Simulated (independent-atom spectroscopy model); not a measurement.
X-ray reflectivity of Nb / SiO₂

Simulated: specular X-ray reflectivity by Parratt recursion with Névot-Croce roughness and Henke factors; no beam divergence or background; θ is the grazing angle of incidence, not 2θ. Photon energy 8047.8 eV; layers from the top.

| layer | density (g/cm³) | thickness (nm) | roughness of its top (nm) |
| --- | --- | --- | --- |
| Nb | 7.73 | 4.57 | 0.19 |
| SiO₂ | 2.2 | substrate | 0.77 |

(θ (°), log₁₀ R): (0.100, -0.02), (0.150, -0.03), (0.200, -0.05), (0.250, -0.25), (0.300, -0.42), (0.350, -0.57), (0.400, -0.73), (0.450, -0.89), (0.500, -1.06), (0.550, -1.23), (0.600, -1.41), (0.650, -1.60), (0.700, -1.81), (0.750, -2.03), (0.800, -2.27), (0.850, -2.52), (0.900, -2.79), (0.950, -3.06), (1.000, -3.26), (1.050, -3.36), (1.100, -3.36), (1.150, -3.33), (1.200, -3.30), (1.250, -3.28), (1.300, -3.28), (1.350, -3.31), (1.400, -3.35), (1.450, -3.41), (1.500, -3.48), (1.550, -3.56), (1.600, -3.65), (1.650, -3.75), (1.700, -3.84), (1.750, -3.94), (1.800, -4.03), (1.850, -4.11), (1.900, -4.17), (1.950, -4.23), (2.000, -4.27), (2.050, -4.30)

The reflectivity stays below one half from 0.3° on. Away from its ends the grid shows 1 minimum deeper than 0.02 in log₁₀ R, and log₁₀ R is -4.3 at 2.05°.
